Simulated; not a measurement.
The slice is one period of a {100} plane through atoms; its size isn't given.

All values below come from r2SCAN (plane waves to 500 eV, PAW, scalar-relativistic). Inside the PAW spheres the values are not all-electron values, and peaks at nuclei hang on which shells count as valence.

```
|****+=-:..     ..:-=+***|
|***++=-:..     ..:-=++**|
|**++==-:.........:-==++*|
|+++==--:::::::::::--==++|
|====--:::--===--:::--===|
|-----::-==+***+==-::----|
|::::::-=+*##%##*+=-:::::|
|....::=+#%%@@@%%#+=::...|
|....:-=*%@@@@@@@%*=-:...|
|   .:-+#%@@@@@@@%#+-:.  |
|   .:=*#@@@@@@@@@#*=:.  |
|   .:=*%@@@@@@@@@%*=:.  |
|   .:=*#@@@@@@@@@#*=:.  |
|   .:-+#%@@@@@@@%#+-:.  |
|....:-=*%@@@@@@@%*=-:...|
|....::=+#%%@@@%%#+=::...|
|::::::-=+*##%##*+=-:::::|
|-----::-==+***+==-::----|
|====--:::--===--:::--===|
|+++==--:::::::::::--==++|
|**++==-:.........:-==++*|
|***++=-:..     ..:-=++**|
|****+=-:..     ..:-=+***|
|****+=-:..     ..:-=+***|
```
Scale: ten equal steps from -0.65 (start of ' ') to 0.71 (end of '@'), in the order ' .:-=+*#%@'. Values: log₁₀ of the valence density in e/Å³. The map has 24 points along u (one character each, u = 0 at the left) and 24 along v (v = 0 in the bottom row). The scale is logarithmic, as a density can span decades between atoms and voids.

```
|xxxxxx**@@@@@@%%##==::......::==##%%@@@@@@**xxxx|
|xxxxxx##@@@@@@##++--..      ..--++##@@@@@@##xxxx|
|xx**##@@@@@@%%++--..          ..--++%%@@@@@@##**|
|%%@@@@@@@@%%++--..              ..--++%%@@@@@@@@|
|@@@@@@@@%%**--......::------::......--**%%@@@@@@|
|@@@@@@%%++--....::==**######**==::....--++%%@@@@|
|@@%%##++--....::++##%%@@@@@@%%##++::....--++##%%|
|####++--....::++%%@@@@@@@@@@@@@@%%++::....--++##|
|++==--..  ..==##@@@@@@%%xx%%@@@@@@##==..  ..--==|
|--::..    ::**%%@@@@xxxxxxxxxx@@@@%%**::    ..::|
|::..      --##@@@@%%xxxxxxxxxx%%@@@@##--      ..|
|....      --##@@@@xxxxxxxxxxxxxx@@@@##--      ..|
|::..      --##@@@@%%xxxxxxxxxx%%@@@@##--      ..|
|--::..    ::**%%@@@@xxxxxxxxxx@@@@%%**::    ..::|
|++==--..  ..==##@@@@@@%%xx%%@@@@@@##==..  ..--==|
|####++--....::++%%@@@@@@@@@@@@@@%%++::....--++##|
|@@%%##++--....::++##%%@@@@@@%%##++::....--++##%%|
|@@@@@@%%++--....::==**######**==::....--++%%@@@@|
|@@@@@@@@%%**--......::------::......--**%%@@@@@@|
|%%@@@@@@@@%%++--..              ..--++%%@@@@@@@@|
|xx**##@@@@@@%%++--..          ..--++%%@@@@@@##**|
|xxxxxx##@@@@@@##++--..      ..--++##@@@@@@##xxxx|
|xxxxxx**@@@@@@%%##==::......::==##%%@@@@@@**xxxx|
|xxxxxxxx%%@@@@@@##++--::..::--++##@@@@@@%%xxxxxx|
```
Scale: ten equal steps from 0.13 (start of ' ') to 0.78 (end of '@'), in the order ' .:-=+*#%@'. Values: electron localisation function (ELF). The map has 24 points along u (two characters each, u = 0 at the left) and 24 along v (v = 0 in the bottom row). Points within 0.4 Å of a nucleus are blanked (x), as the pseudised field means little there.

### Question
Which relaxed crystal do these maps come from?
A) NbC (rock salt)
B) HfC (rock salt)
C) PbS (rock salt)
D) LiCl (rock salt)

### Answer
A, NbC (rock salt). Atoms on the slice: C at (0.00, 0.00); Nb at (0.50, 0.50)

All were relaxed with their symmetry unable to fall. HfC is run without spin polarisation. NbC is run without spin polarisation. Spin-orbit coupling is left out.
